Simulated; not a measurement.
CuPd:
```xyz
2
Lattice="1.4462 -2.2054 0.0000 1.4462 2.2054 0.0000 0.0000 0.0000 4.2264" Properties=species:S:1:pos:R:3 pbc="T T T"
Cu     0.0000     0.0000     0.0000
Pd     1.4462     0.0000     2.1132
```

Relaxed with r²SCAN. Special points in fractions of this cell's reciprocal vectors: Γ (0.000, 0.000, 0.000); Y (-0.500, 0.500, 0.000); C0 (-0.357, 0.643, 0.000); Σ0 (0.357, 0.357, 0.000); Z (0.000, 0.000, 0.500); A0 (0.357, 0.357, 0.500); E0 (-0.357, 0.643, 0.500); T (-0.500, 0.500, 0.500); S (0.000, 0.500, 0.000); R (0.000, 0.500, 0.500).

Problem. List the band energies nearest the Fermi level at these points for r²SCAN in a plane-wave PAW code.

Solution. In eV from the Fermi level; about four levels below and three above (degenerate sets whole), none deeper than 8.9 eV; … stands for higher levels left out; points with the same levels are listed once.

```tsv
k	below	above
Γ	-1.63 -1.47 -0.84 -0.13	0.84 6.82 …
Y	-1.26 -1.18 -0.50 -0.43	0.13 0.45 5.82
C0	-1.59 -1.41 -1.27 -0.94	4.01 4.35 6.09
Z	-1.83 -1.63 -1.38 -0.89	14.03 …
A0	-1.46 -1.18 -1.16 -0.69	5.19 6.25 7.43
T	-2.17 -1.98 -1.70 -1.17	0.43 4.49 4.60
S	-1.80 -1.38 -1.36 -0.20	1.17 3.07 9.81
R	-1.47 -1.20 -0.66 -0.58	0.29 0.40 1.46
```

Space group Cmmm. The first step of the workflow began from a Materials Project structure, measured or hypothetical; the Crystallography Open Database copy checked does not list it. COD files the formula under space group No. 221. With Cu and Pd taken as one species the cell has the higher symmetry Fmmm (a distorted body-centred cubic lattice), so it may be an ordered model of a mixed-site phase. Its standing as an ambient phase is unchecked. The r²SCAN relaxation kept the symmetry of its start. At this level the phase is dynamically unstable (imaginary phonons). The run is not spin-polarised. Scalar-relativistic: spin–orbit coupling is off unless named, which matters more the heavier the elements.

Potentials: the later of the program's two PAW sets.
